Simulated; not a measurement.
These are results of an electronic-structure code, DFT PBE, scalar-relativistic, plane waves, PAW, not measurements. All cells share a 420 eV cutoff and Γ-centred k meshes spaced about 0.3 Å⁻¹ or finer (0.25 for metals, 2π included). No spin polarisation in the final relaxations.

These are static total energies at zero pressure. All come from trial cells, and lower structures may exist.

Question: Order these relaxed structures of LaNiBN by energy, lowest first, with the energy over the lowest of them.
1.

```xyz
8
Lattice="4.1758 0.0000 0.0000 -2.0879 3.6164 0.0000 0.0000 0.0000 10.0744" Properties=species:S:1:pos:R:3 pbc="T T T"
La    0.0000    0.0000    2.6025
La    0.0000    0.0000    7.4719
Ni    0.0000    2.4109    9.5789
Ni    2.0879    1.2055    0.4955
B     0.0000    2.4109    1.3715
B     2.0879    1.2055    8.7029
N     0.0000    2.4109    2.7927
N     2.0879    1.2055    7.2817
```

2.

```xyz
8
Lattice="3.7577 0.0000 0.0000 0.0000 3.7577 0.0000 0.0000 0.0000 7.4216" Properties=species:S:1:pos:R:3 pbc="T T T"
La    0.0000    1.8789    2.3976
La    1.8789    0.0000    5.0240
Ni    0.0000    0.0000    0.0000
Ni    1.8789    1.8789    0.0000
B     0.0000    1.8789    6.3790
B     1.8789    0.0000    1.0426
N     0.0000    1.8789    4.9316
N     1.8789    0.0000    2.4900
```

3.

```xyz
4
Lattice="3.7435 0.0000 0.0000 -1.8718 3.2420 0.0000 0.0000 0.0000 4.8082" Properties=species:S:1:pos:R:3 pbc="T T T"
La    0.0000    0.0000    4.2486
Ni    0.0000    2.1613    1.6834
B     1.8718    1.0807    1.4873
N     1.8718    1.0807    2.8842
```

Answer: 2 (0 meV/atom), 3 (434 meV/atom), 1 (530 meV/atom). Forms: 2 P4/nmm; 3 P3m1; 1 P-3m1. Counting B, La or Ni atoms around N (for each partner element, those within 1.25 times its shortest distance or 1.15 times the sum of covalent radii, where it is the nearest in units of that sum or under 1.3; a plus sign parts groups by distance over the sum of covalent radii): cell 2 has N 6; cell 3 has N 4+3; cell 1 has N 4.

With atoms moved at random, P4/nmm came back. Without a clear test, and held by symmetry: P3m1 and P-3m1. The P4/nmm cell has the structure into which a cell as deposited in COD relaxes. Some candidate types were left out of the draw beforehand, so a known form may be missing.

Cost: 8 of the runs behind this (inputs of 4 to 8 atoms; 1 unconverged or failed) lasted 49 s to 5.9 min of wall time each (median 3.8 min), on one thread of Arm Neoverse V1. Launch command: `dft run input.yaml --threads 1 --pin off --max-ram 2560MiB --backend cpu --events-out ev --progress --plain --runs-dir out`. The hosts were shared with other jobs. The program was a development build.
